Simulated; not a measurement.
Input file for the program:

Input:
```yaml
crystal:
  lattice:
    - [5.0301145197, 0.0, 0.0]
    - [-2.5150572598, 4.356206958, 0.0]
    - [0.0, 0.0, 2.9325155062]
  atoms:
    - { symbol: Co, position: [0.5, 0.0, 0.5], spin: 0.38 }
    - { symbol: Co, position: [0.5, 0.5, 0.5], spin: 0.38 }
    - { symbol: Co, position: [0.0, 0.5, 0.5], spin: 0.38 }
    - { symbol: Y, position: [0.0, 0.0, 0.0], spin: -0.17 }
    - { symbol: B, position: [0.3333333333, 0.6666666667, 0.0], spin: -0.04 }
    - { symbol: B, position: [0.6666666667, 0.3333333333, 0.0], spin: -0.04 }
kpoints:
  mp_grid: { grid: [10, 10, 14] }
  band_path:
    path:
      - [[0.0, 0.0, 0.0], [0.5, 0.0, 0.0], [0.3333333333, 0.3333333333, 0.0], [0.0, 0.0, 0.0], [0.0, 0.0, 0.5], [0.5, 0.0, 0.5], [0.3333333333, 0.3333333333, 0.5], [0.0, 0.0, 0.5]]  # Γ-M-K-Γ-A-L-H-A
      - [[0.5, 0.0, 0.5], [0.5, 0.0, 0.0]]  # L-M
      - [[0.3333333333, 0.3333333333, 0.5], [0.3333333333, 0.3333333333, 0.0]]  # H-K
    npoints: 12
hamiltonian:
  xc: r2scan
  pseudopotentials: { kind: paw }
magnetization: { spin_polarized: true }
scf:
  n_extra_bands: 13
  convergence: { dr2_threshold: 0.0000000001 }
  occupations: { method: gaussian, width: 0.05 }
checkpoint: { write: metal.run }
output:
  forces: true
  stress: true
  eigenvalues: true
  cutoff_correction: 700 eV
  dos:
    e_range: [-15.0, 12.0]
    de: 0.05
    nscf_kmesh: { grid: [14, 14, 21] }
    projected: { site_lists: { cell: [B, Co, Y] } }
```

Output (shortened):

```
Pseudopotential: Co, paw, valence charge 17
Pseudopotential: Y, paw, valence charge 11
Pseudopotential: B, paw, valence charge 3
Functional definition: r2SCAN
Crystal: 6 atoms, lattice volume = 64.258 Å³
Basis set: ecut = 500 eV, 1637 PW (Γ), exchange–correlation on 160×160×96 points (64 copies of the dense FFT grid, shifted against one another)
Bands: 47, of which v1, the nominal top of the filled ones, is band 34 counted from 1 (33 counted from 0)
Symmetry: 24 space group operations
Space group: P6/mmm (ITA 191), of the structure as read, at distance tolerance 4.0e-5 Å
k-points: 112 of 1400
Starting moments: Σ|m| = 1.39 μB on 6 of 6 sites
SCF iter   1: F=—  HF=-19561.953894 eV  |F-HF|=—  |Δ(HF+E_count)|=         —  Δρ=1.02e-1 (↑9.56e-2 ↓1.02e-1)  dr2=1.68e1  dr2_τ=1.24e-1  dr2_m=3.32e-2  M=0.872 μB ∫|m|=1.279 μB  β_m=1.00  ethr=3.10e-3  ⟨swp⟩=5.9  Hψ=37698  notcnv=0  defer=117
Mixer restart at iter 1: flushing history
preconditioner: auto → Kerker (q_TF=auto, 2.754 Å⁻¹)
spin=Collinear: Kerker preconditioning applied to the charge; magnetization (m = ρ↑ − ρ↓) channel mixes plain (no charge-response kernel on spin).
SCF iter   2: F=—  HF=-19561.660395 eV  |F-HF|=—  |Δ(HF+E_count)|=   2.93e-1  Δρ=2.58e-2 (↑1.86e-2 ↓2.58e-2)  dr2=7.13e-1  dr2_τ=9.21e-2  dr2_m=1.78e-2  M=0.926 μB ∫|m|=1.362 μB  β_m=1.00  ethr=3.10e-3  ⟨swp⟩=3.0  Hψ=22072  notcnv=0  defer=1551  κ⁻¹=1.0e0(r=1)…
SCF iter   3: F=—  HF=-19565.395606 eV  |F-HF|=—  |Δ(HF+E_count)|=    3.74e0  Δρ=1.65e-2 (↑1.50e-2 ↓1.65e-2)  dr2=2.16e-1  dr2_τ=5.19e-3  dr2_m=1.18e-3  M=0.908 μB ∫|m|=1.386 μB  β_m=1.00  ethr=1.05e-3  ⟨swp⟩=2.0  Hψ=13609  notcnv=0  defer=1574  κ⁻¹=1.7e-2(r=2)
SCF iter   4: F=—  HF=-19566.792174 eV  |F-HF|=—  |Δ(HF+E_count)|=         —  Δρ=3.14e-2 (↑1.52e-2 ↓3.14e-2)  dr2=9.16e-1  dr2_τ=4.30e-3  dr2_m=6.49e-2  M=1.120 μB ∫|m|=1.683 μB  β_m=1.00  ethr=3.17e-4  ⟨swp⟩=2.2  Hψ=15200  notcnv=0  defer=1574
Mixer restart at iter 4: flushing history
SCF iter   5: F=—  HF=-19569.903246 eV  |F-HF|=—  |Δ(HF+E_count)|=    3.11e0  Δρ=7.33e-2 (↑6.98e-2 ↓7.33e-2)  dr2=9.03e0  dr2_τ=2.81e-2  dr2_m=8.75e-3  M=1.026 μB ∫|m|=1.612 μB  β_m=1.00  ethr=7.35e-5  ⟨swp⟩=3.5  Hψ=25430  notcnv=0  defer=1574
SCF iter   6: F=—  HF=-19569.849461 eV  |F-HF|=—  |Δ(HF+E_count)|=   5.38e-2  Δρ=2.36e-2 (↑1.80e-2 ↓2.36e-2)  dr2=1.40e0  dr2_τ=4.31e-2  dr2_m=6.00e-3  M=0.950 μB ∫|m|=1.546 μB  β_m=1.00  ethr=7.35e-5  ⟨swp⟩=3.8  Hψ=27646  notcnv=0  defer=1596  κ⁻¹=1.0e0(r=1)
SCF iter   7: F=—  HF=-19570.004879 eV  |F-HF|=—  |Δ(HF+E_count)|=   1.55e-1  Δρ=9.20e-3 (↑9.20e-3 ↓8.81e-3)  dr2=5.02e-1  dr2_τ=1.17e-3  dr2_m=8.58e-5  M=0.926 μB ∫|m|=1.515 μB  β_m=1.00  ethr=7.35e-5  ⟨swp⟩=2.9  Hψ=21627  notcnv=0  defer=1631  κ⁻¹=1.9e-2(r=2)
SCF iter   8: F=—  HF=-19569.951756 eV  |F-HF|=—  |Δ(HF+E_count)|=   5.31e-2  Δρ=5.73e-3 (↑5.73e-3 ↓5.67e-3)  dr2=2.17e-1  dr2_τ=1.40e-3  dr2_m=4.31e-5  M=0.913 μB ∫|m|=1.497 μB  β_m=1.00  ethr=7.35e-5  ⟨swp⟩=2.0  Hψ=16015  notcnv=0  defer=1628  κ⁻¹=2.9e-3(r=3)
SCF iter  29: F=-19569.904912 eV  HF=-19569.904912 eV  |F-HF|=2.55e-11  |Δ(HF+E_count)|=  2.55e-11  Δρ=1.43e-7 (↑1.41e-7 ↓1.43e-7)  dr2=3.99e-11  dr2_τ=1.26e-13  dr2_m=2.37e-14  M=0.877 μB ∫|m|=1.479 μB  ethr=1.00e-12  ⟨swp⟩=8.1  Hψ=40754  notcnv=0
SCF 1 converged in 29 iterations: F = -19569.904912 eV  dr2 = 3.99e-11
WARN: an SCF from ferrimagnetic starting moments (-0.38, 0.38, 0.38, -0.17, -0.04, -0.04 Bohr magnetons, atom by atom) was not made, by what the run has read …
Stability not checked (another_mixer)
NSCF: frozen V_eff on 111 k-points
NSCF: frozen V_eff on 264 k-points
SCF converged after 29 iterations
Magnetization: 0.8767 μB (34.4384 up, 33.5616 down)
Absolute magnetization: 1.4801 μB (∫|ρ↑−ρ↓|, with the PAW one-centre terms)
Spin contamination: 0.1029 ħ² per cell (⟨S²⟩ above its minimum at these occupations)
Per-site moments (μB) at R_I (Å): [(0.3790218675115421, 0.851232119394589), (0.37902186751154243, 0.8512321193945892), (0.37902186751154204, 0.8512321193945888), (-0.07639294736700518, 1.1979569134507093), (-0.01590506250537174, 0.851232119394589), …
Free energy (F): -19569.904912 eV
Harris-Foulkes:  -19569.904912 eV  (|F-HF|=2.55e-11)
Internal energy: -19569.903071 eV  (E = F + TS)
E sigma→0 (E₀):  -19569.903992 eV
Entropy (-TS):   -0.001841 eV (-0.307 meV/atom)
Estimated correction to a cutoff of 700 eV: -0.006663 eV
Fermi energy:    16.543065 eV
--- Per-component energies (eV) ---
  E_band       = -886.336162
  E_kinetic    = 1778.850781
  E_local      = -10671.170123  (includes V_loc(G=0)·N_el)
  E_nonlocal   = 1436.148979
  E_hartree    = 4544.970026
  E_xc         = -709.896568
  E_vxc        = -1004.125918  (∫ρ·V_xc dr)
  E_paw        = -7571.904921  (= ΣΔE_a)
  E_vpaw       = -1577.019444  (= ΣTr[D̂ρ^β])
  E_aug_tail   = 0.000119  (compensation charges beyond the density's cutoff)
  E_vtau       = 61.038562  (kinetic-family band-sum trace: ∫τ·v_τ [+ j·A + Jᵃ·Aᵃ] dr)
  E_ewald      = -8375.824908
  E_core_change = -1.076456  (= ΣΔE_core)
  E_smearing   = -0.001841  (= −TS)
  E_closure    =  0.000000  (closes the sum)
  Σ components = -19569.904912   (vs F -19569.904912, Δ=0.00e0)
  [band-id]    e_kinetic+e_local+e_nonlocal+2·e_hartree+e_vxc+e_vpaw+e_augmentation_tail+e_vtau = -886.336992   (vs E_band -886.336162, Δ=-8.30e-4)
--- Forces (eV/Å), atoms counted from 1 ---
  atom   1  Co     0.00000000     0.00000000     0.00000000
  atom   2  Co     0.00000000     0.00000000     0.00000000
  atom   3  Co     0.00000000     0.00000000     0.00000000
  atom   4  Y      0.00000000     0.00000000     0.00000000
  atom   5  B      0.00000000     0.00000000     0.00000000
  atom   6  B      0.00000000     0.00000000     0.00000000
  max |Σ_I F_I| component: 3.70e-17 eV/Å
--- Stress (GPa, compression-positive) ---
       -0.002713       0.000000       0.000000
        0.000000      -0.002713       0.000000
        0.000000       0.000000      -0.002938
  P = ⅓ Tr σ = -0.0028 GPa (-0.028 kbar)
--- Band table (eV; the first three rows and the last of 224) ---
  k-point 0 ↑: bands = ["-82.1533", "-82.1288", "-82.1288", "-44.2790", "-44.1810", "-44.1550", "-44.1550", "-44.0912", "-44.0912", "-43.6040", "-43.6040", "-43.5307", "-26.6835", "-6.0783", "-6.0783", "-5.4164", "4.9349", "9.8540", "10.4101", "10.4101", …
  k-point 1 ↑: bands = ["-82.1532", "-82.1287", "-82.1287", "-44.2789", "-44.1827", "-44.1566", "-44.1566", "-44.0911", "-44.0911", "-43.6039", "-43.6039", "-43.5306", "-26.6727", "-6.0670", "-6.0670", "-5.5098", "5.0253", "9.7885", "10.5048", "10.5048", …
  k-point 2 ↑: bands = ["-82.1529", "-82.1285", "-82.1285", "-44.2784", "-44.1874", "-44.1610", "-44.1610", "-44.0906", "-44.0906", "-43.6035", "-43.6035", "-43.5303", "-26.6421", "-6.0353", "-6.0353", "-5.7651", "5.2927", "9.6258", "10.7849", "10.7849", …
  k-point 111 ↓: bands = ["-81.5109", "-81.5077", "-81.4968", "-43.6059", "-43.5808", "-43.4916", "-43.3377", "-43.3338", "-43.3208", "-43.2158", "-43.1785", "-43.1684", "-26.5109", "-7.1891", "-5.9117", "-5.9092", "8.8779", "8.9131", "10.4154", "10.9438", …
```

Cost: about 7 core-minutes (a rough figure) on shared cores.

The workflow started from an entry of the Crystallography Open Database (COD). Whether it is the stable phase at ambient conditions was not checked. Symmetry was held in the r²SCAN relaxation; its stability against distortions is not shown here. Spin order of the final state: ferrimagnetic, the only order run, not a proven ground state. The program gave a warning on the electronic state, which may not be the lowest. For itinerant 3d metals, meta-GGAs of the SCAN family and hybrids are commonly reported to give too large moments. Spin–orbit coupling is left out wherever it is not named.

Potentials: the later of the program's two PAW sets.

The program is a plane-wave DFT code.
